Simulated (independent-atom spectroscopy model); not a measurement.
# X-ray reflectivity of Rh / SrTiO₃

Model calculation of the specular X-ray reflectivity by Parratt recursion with Névot-Croce roughness and Henke factors; no beam divergence or background; θ is the grazing angle of incidence, not 2θ. Photon energy 6930.3 eV; layers from the top.

```
 layer  density (g/cm³)  thickness (nm)  roughness of its top (nm)
    Rh            10.66            2.42                       0.47
SrTiO₃             5.12       substrate                       0.67
```

| θ (°) | log₁₀ R |
| --- | --- |
| 0.1 | -0.02 |
| 0.15 | -0.03 |
| 0.2 | -0.04 |
| 0.25 | -0.06 |
| 0.3 | -0.09 |
| 0.35 | -0.16 |
| 0.4 | -0.53 |
| 0.45 | -0.77 |
| 0.5 | -0.95 |
| 0.55 | -1.09 |
| 0.6 | -1.22 |
| 0.65 | -1.34 |
| 0.7 | -1.45 |
| 0.75 | -1.56 |
| 0.8 | -1.66 |
| 0.85 | -1.76 |
| 0.9 | -1.86 |
| 0.95 | -1.96 |
| 1 | -2.06 |
| 1.05 | -2.16 |
| 1.1 | -2.26 |
| 1.15 | -2.36 |
| 1.2 | -2.47 |
| 1.25 | -2.57 |
| 1.3 | -2.68 |
| 1.35 | -2.79 |
| 1.4 | -2.90 |
| 1.45 | -3.01 |
| 1.5 | -3.12 |
| 1.55 | -3.24 |
| 1.6 | -3.36 |
| 1.65 | -3.48 |
| 1.7 | -3.60 |
| 1.75 | -3.72 |
| 1.8 | -3.84 |
| 1.85 | -3.95 |
| 1.9 | -4.07 |
| 1.95 | -4.18 |
| 2 | -4.28 |
| 2.05 | -4.37 |
| 2.1 | -4.46 |
| 2.15 | -4.53 |
| 2.2 | -4.60 |
| 2.25 | -4.66 |
| 2.3 | -4.71 |
| 2.35 | -4.76 |
| 2.4 | -4.80 |
| 2.45 | -4.85 |
| 2.5 | -4.89 |
| 2.55 | -4.94 |

The reflectivity stays below one half from 0.4° on. Away from its ends the grid shows no minima deeper than 0.02 in log₁₀ R, and log₁₀ R is -4.9 at 2.55°.
